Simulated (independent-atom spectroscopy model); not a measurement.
Simulated: angle-resolved photoelectron peak ratio of a uniform film on a substrate, with effective attenuation lengths from TPP-2M inelastic mean free paths (nominal band gaps) corrected for elastic scattering by the single-scattering albedo, Dirac-Hartree-Slater cross sections, magic-angle geometry in the dipole approximation. Angles are from the surface normal. Film Bi₂Se₃ (6.63 g/cm³) on Si (2.33 g/cm³), photon energy 1486.7 eV, peaks Bi 4f7/2 (film) and Si 2s (substrate).

Attenuation lengths: 2.26 nm for the film peak in the film, 2.27 nm for the substrate peak in the film and 2.75 nm in the substrate.

Q: The model is R = R∞·[1 − exp(−d/(L_f cos θ))]/exp(−d/(L_s cos θ)), with L_f and L_s the lengths of the film and substrate peaks in the film, and R∞ = 2.889 the ratio of the two bulk signals. How thick is the film?

```
emission angle (°)  film/substrate ratio
                 0                  2.24
                10                  2.28
                20                  2.43
                30                  2.71
                40                  3.21
                45                  3.61
                50                  4.15
                55                  4.95
```

A: d = 1.3 nm. At normal emission 1 − exp(−d/L_f) = 0.437 and exp(−d/L_s) = 0.565, which gives R ≈ 2.24.
